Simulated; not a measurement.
**Phonons of BaPtSb-type PaAuGe**

Computed with an electronic-structure code (plane waves, PAW, 420 eV cutoff): PBEsol, scalar-relativistic, collinear spin, Gaussian smearing of 0.15 eV. The datasets are the program's generated set soft_2.

```cif
data_structure
_symmetry_space_group_name_H-M 'P 1'
_symmetry_Int_Tables_number 1
_cell_length_a 4.3100
_cell_length_b 4.3100
_cell_length_c 3.8374
_cell_angle_alpha 90.000
_cell_angle_beta 90.000
_cell_angle_gamma 120.000
_cell_volume 61.73
loop_
_atom_site_label
_atom_site_type_symbol
_atom_site_fract_x
_atom_site_fract_y
_atom_site_fract_z
_atom_site_occupancy
Pa1 Pa 0.00000 0.00000 0.00000 1
Au1 Au 0.66667 0.33333 0.50000 1
Ge1 Ge 0.33333 0.66667 0.50000 1
```

The structure was built from a prototype; whether the compound forms in it isn't claimed.

Moments typed, the run going on from the state of an earlier one (μB, in the order of the atoms): 0.05, 0.0, 0.0.

The moments died out.

Force constants come from finite displacements in a 2×2×2 supercell (the unit cell's 10×10×10 k-mesh, folded to it); the long-range dipole term is not included. Points in reciprocal vectors of this cell: Γ = (0.000, 0.000, 0.000), M = (0.500, 0.000, 0.000), K = (0.333, 0.333, 0.000), A = (0.000, 0.000, 0.500), L = (0.500, 0.000, 0.500), H = (0.333, 0.333, 0.500).

Frequencies at the named points (cm⁻¹, imaginary ones negative):
```tsv
point	ω (cm⁻¹)
Γ	-36 0 0 0 111 111 132 239 239
M	15 66 84 84 93 105 125 230 250
K	37 59 87 88 91 95 139 226 252
A	56 80 80 83 83 119 129 240 240
L	23 70 78 85 93 124 137 233 250
H	24 62 64 94 95 133 137 223 256
```

(1) Is the structure dynamically stable along this path, and where does the spectrum end?

Answer:

(1) No: a branch is imaginary, down to 36i cm⁻¹ at Γ. The highest frequency is 256 cm⁻¹, at H. Points that don't fit the supercell are interpolated.

The crystal is a metal or nearly so; low and unstable modes depend on mesh and smearing.

Cost: 34 min on 4 threads of Arm Neoverse N1 (shared host), peak memory 7 GiB.

For elements this heavy, spin–orbit coupling would shift levels and gaps; it isn't included here.
